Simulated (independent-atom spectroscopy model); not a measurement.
**Angle-resolved photoemission from 20 nm Nb on SiC**

Model calculation of the angle-resolved photoelectron peak ratio of a uniform film on a substrate, with effective attenuation lengths from TPP-2M inelastic mean free paths (nominal band gaps) corrected for elastic scattering by the single-scattering albedo, Dirac-Hartree-Slater cross sections, magic-angle geometry in the dipole approximation. Angles are from the surface normal. Film Nb (7.87 g/cm³) on SiC (3.21 g/cm³), photon energy 9251.7 eV, peaks Nb 2p3/2 (film) and Si 1s (substrate).

Attenuation lengths: 8.20 nm for the film peak in the film, 8.76 nm for the substrate peak in the film and 11.2 nm in the substrate.

The ratio is R = R∞·[1 − exp(−d/(L_f cos θ))]/exp(−d/(L_s cos θ)), with L_f and L_s the first two lengths and R∞ = 2.096 the ratio of the bulk signals, which holds the third.

```
emission angle (°)  film/substrate ratio
                 0                  18.7
                10                  19.5
                20                  22.0
                30                  27.5
                40                  39.5
                45                  51.1
                50                  71.3
                55                   110
```
